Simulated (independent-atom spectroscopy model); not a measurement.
# Photoelectron survey of CsH₃O₂

Material: CsH₃O₂, density 3.758 g/cm³ (from a cell in the Crystallography Open Database). Peak areas are calculated for a homogeneous solid (computed cross sections, dipole angular factors, TPP-2M paths, tabulated binding energies of the elements, no chemical shifts). The TPP-2M gap parameter is set to 0, which shortens the paths if the solid is an insulator. Listed are full shells bound by more than 14 eV, with kinetic energy above 150 eV and area above 1 % of the strongest (a doublet is listed only if both partners pass the cuts on binding and kinetic energy, and then whole if its stronger partner passes 1 %); Auger lines and the 2s levels of N, O and F are left out, and shallow levels are bands in real solids.

Conditions: photon energy 1486.7 eV, 45° between source and analyser.

| binding energy (eV) | assignment | relative intensity |
| --- | --- | --- |
| 22.7 | Cs 5s | 1.1 |
| 77.5 | Cs 4d5/2 | 20.6 |
| 79.8 | Cs 4d3/2 | 14.2 |
| 161.3 | Cs 4p3/2 | 15.3 |
| 172.4 | Cs 4p1/2 | 7.5 |
| 232.3 | Cs 4s | 5.9 |
| 532.0 | O 1s | 25.8 |
| 726.6 | Cs 3d5/2 | 100.0 |
| 740.5 | Cs 3d3/2 | 68.4 |
| 1003.0 | Cs 3p3/2 | 34.4 |
| 1071.0 | Cs 3p1/2 | 14.5 |
| 1211.0 | Cs 3s | 7.0 |

No peak is listed for H: its lines are not excited, lie outside the range or fall under the cut.
